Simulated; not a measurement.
SrTiO$_{3}$ (cubic perovskite, space group No. 221) at seven volumes, LDA in a plane-wave PAW code, scaled uniformly. One row is withheld.

| V (Å³/atom) | P (GPa) |
|---|---|
| 10.425 | 23.41 |
| 10.769 | ? |
| 11.112 | 6.58 |
| 11.456 | 0.00 |
| 11.800 | -5.61 |
| 12.144 | -10.37 |
| 12.487 | -14.42 |

### Question
Fit the shown pressures and predict the withheld one.

### Answer
Third-order Birch–Murnaghan: P = (3/2)B₀(x^(7/2) − x^(5/2))[1 + (3/4)(B′ − 4)(x − 1)] with x = (V₀/V)^(2/3). Least squares on the six rows gives V₀ = 11.456 Å³/atom, B₀ = 201.9 GPa, B′ = 4.37. At V = 10.769, x = 1.0421 and P = 14.30 GPa. The run itself gave 14.31 GPa.

Space group Pm-3m (cubic perovskite). The cell was relaxed with LDA under the symmetry of its start. At this level the phase is dynamically unstable (imaginary phonons). The run is not spin-polarised.

Potentials: the earlier of the program's two PAW sets. The files were generated under PBE; for other functionals the program regenerates the frozen cores, and for LDA and PBEsol the local potential too.
